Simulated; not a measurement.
Values for one crystal, relaxed and computed with DFT-LDA with PAW potentials; other levels are named.

```yaml
volume_per_atom: 15.68 Å³
band_gap: 6.36 eV (indirect)
conduction_band_minimum: at Γ
dynamical_stability_on_the_path: unstable, down to 24i cm⁻¹
Static dielectric constant ε0 (ions relaxed, cell fixed): 7.95
Electron effective mass, band 2 of 3 at the edge: 0.98 along [100], 1.8 along [110], 1.4 along [111] (mₑ)
Electronic dielectric constant ε∞ (DFPT): 2.28
```

Question: Which compound is it?
(A) ZnS, R3m (Pearson symbol hR6)
(B) BaZrO3, cubic perovskite
(C) ScF3, ReO3 type
(D) MgF2, rutile

Answer: C, ScF3, ReO3 type

Space group Pm-3m (ReO3 type). The workflow started from a Materials Project entry (that database holds measured and hypothetical structures alike); the Crystallography Open Database files this formula in space group No. 221, but the cells were not matched. Whether it is the stable phase at ambient conditions was not checked. The cell was relaxed with LDA under the symmetry of its start. The run is not spin-polarised.

Potentials: the later of the program's two PAW sets.
